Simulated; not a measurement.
Starting cell, Mg2Ge (anti-fluorite):

```
Mg2Ge
1.0
    0.00000     3.18361     3.18361
    3.18361     0.00000     3.18361
    3.18361     3.18361     0.00000
Ge Mg
1 2
Direct
  0.00000   0.00000   0.00000
  0.25000   0.25000   0.25000
  0.75000   0.75000   0.75000
```

In this cell atom 3 (Mg, nearest neighbour Ge at 2.757 Å; its periodic images, 4.5 Å or more away, move with it) is moved by s along Cartesian z, unit vector (0.000, 0.000, 1.000); all other atoms and the cell stay fixed.

These are r2SCAN (plane waves to 500 eV, PAW, scalar-relativistic) values and carry that method's errors. k mesh 7×7×7 (Γ-centred), Fermi-Dirac smearing 0.05 eV. The energy includes the smearing's −TS. As the smearing reaches across the gap at some points, energies and forces of such displacements shift with the k mesh and the smearing. Mg2Ge was relaxed with its symmetry unable to fall. ΔE is measured from the undisplaced structure. The last digit holds for this mesh only.

```csv
s (Å),ΔE (meV/cell)
-0.550,691.7
-0.440,435.3
-0.330,241.7
-0.220,withheld
-0.110,26.5
0.000,0.0
0.110,26.5
0.220,withheld
0.330,241.7
0.440,435.3
0.550,691.7
```

Task: Fit an even polynomial form (powers 2, 4) to the given rows and predict ΔE at s = -0.220.

Result: Least squares on the 9 given rows: ΔE = (2181)·s² + (348.1)·s⁴, in meV/cell with s in Å; root-mean-square residual 0.06 meV/cell. At -0.220 the fit gives 106.4 meV/cell; the calculation gives 106.4 meV/cell, the same to the digits shown. The quadratic term alone would give 105.6 meV/cell.

(A displaced cell: forces are minus the slopes of the energy, force constants its curvatures, and phonons follow from these.)
